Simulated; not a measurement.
**Property card for two-dimensional Be**

Be:
```
Be
1.0
    2.13247     0.00000     0.00000
   -1.06624     1.84677     0.00000
    0.00000     0.00000    26.00000
Be
1
Direct
  0.00000   0.00000   0.50000
```
The layer is periodic in x and y and isolated along z.

Method: r²SCAN+D4 (plane waves, PAW). Lattice and atoms are relaxed at this level; other levels are named.

**Structure**

| Item | Value |
|---|---|
| In-plane lattice | a = 2.132 Å |
| Distance between the outermost nuclei | 0.00 Å |

**Electronic structure**

| Quantity | Value |
|---|---|
| Electronic character | metallic |
| Work function | 4.83 eV |

Space group P6/mmm (flat triangular-type). The layer was typed in or built on a layer type; whether it exists free-standing was not checked. It is flat by the symmetry kept. The r²SCAN+D4 relaxation kept the symmetry of its start; its stability against distortions is not shown here. The pairwise dispersion correction was not fitted to metals.

Potentials: the later of the program's two PAW sets.
